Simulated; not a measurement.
A short materials screen. An acoustic mirror alternates quarter-wave layers of high and low impedance; the larger the ratio, the fewer layers.

AlN serves as the reference. Each row is paired with the reference. Frequency 2 GHz, 3 pairs, polycrystalline averages.

Methods, by column: density: r²SCAN, relaxed cell; longitudinal speed: r²SCAN, elastic tensor, Hill average.

Runs started from generated or typed cells of the structure named: AlN; NaCl; CuI. Not checked to be the ambient phase: CsGeI3 (R3m, hR5); BaHI (P4/nmm, tP6). Run without spin polarisation: NiSb. Spin–orbit coupling is left out unless named.

| crystal | density (g/cm³) | v_l (km/s) |
|---|---|---|
| AlN (wurtzite), reference | 3.27 | 10.89 |
| NaCl (rock salt) | 2.20 | 4.78 |
| CsGeI3 (R3m, hR5) | 4.40 | 2.05 |
| CuI (zinc blende) | 5.79 | 3.35 |
| CsI (CsCl type) | 4.40 | 2.24 |
| NiSb (NiAs type) | 8.74 | 4.79 |
| CsBr (CsCl type) | 4.37 | 2.52 |
| BaHI (P4/nmm, tP6) | 5.01 | 3.08 |

The figures follow from the printed values by these rules: Z = ρ v_l; layer = v_l/4f; ratio = larger Z over smaller Z; isolation ≈ 20 × 3 × log₁₀(ratio), up to a constant set by the substrate.

Compute impedance, quarter wave, impedance ratio and isolation for CsGeI3 (R3m, hR5), showing the steps.


- Z = 4.40 × 2.05 = 9.02 MRayl
- quarter wave: 2.05 km/s/(4 × 2 GHz) = 256 nm
- impedance ratio: larger of 9.02/35.61 and its inverse = 3.948
- isolation: 20 × 3 × log₁₀(3.948) = 36 dB

Put the candidates in order of impedance ratio, highest first.

The same steps for every row:

| crystal | impedance (MRayl) | quarter wave (nm) | impedance ratio | isolation (dB) |
|---|---|---|---|---|
| AlN (wurtzite), reference | 35.61 | 1360 | 1.000 | 0 |
| NaCl (rock salt) | 10.52 | 598 | 3.385 | 32 |
| CsGeI3 (R3m, hR5) | 9.02 | 256 | 3.948 | 36 |
| CuI (zinc blende) | 19.40 | 419 | 1.836 | 16 |
| CsI (CsCl type) | 9.86 | 280 | 3.612 | 33 |
| NiSb (NiAs type) | 41.86 | 599 | 1.176 | 4 |
| CsBr (CsCl type) | 11.01 | 315 | 3.234 | 31 |
| BaHI (P4/nmm, tP6) | 15.43 | 385 | 2.308 | 22 |

In order of impedance ratio, highest first: CsGeI3 (R3m, hR5) (3.948 ± 0.12), CsI (3.612 ± 0.11), NaCl (3.385 ± 0.11), CsBr (3.234 ± 0.10), BaHI (P4/nmm, tP6) (2.308 ± 0.073), CuI (1.836 ± 0.058), NiSb (1.176 ± 0.037). The ± follows from allowances picked for this note (density 1 %, longitudinal speed 3 %), carried to first order and added in quadrature, each row's own inputs moving alone; ≈ joins neighbours closer than their two ± added in quadrature. At the edge of that rule, so that a last digit could turn the call: CsBr and NaCl.

Sputtered films are textured or amorphous and softer than these crystals; shear waves need a mirror of their own. Where several phases of a formula are at hand, those over 0.1 eV/atom above the lowest were not drawn (by r²SCAN where it compared them, else by the largest value; a layered or molecular lowest phase counts only with a dispersion term); other phases could lie lower still. Rows are a sample by related chemistry or structure, familiar materials first, kept where one row at least reaches a ratio of 2.5. Limits of the draw: impedance over 8 MRayl; for moduli and speeds, an anisotropy index under 2.5, no layered crystals; no unfamiliar magnets, and cubic perovskites only if shown or known to be stable. As a rule kept out of such tables: 4f compounds, open-shell compounds run without a Hubbard term, cells found unstable in the tests at hand, cells close to a higher symmetry, and runs set to a pressure or over 12 % in volume from the crystal's fullest run.
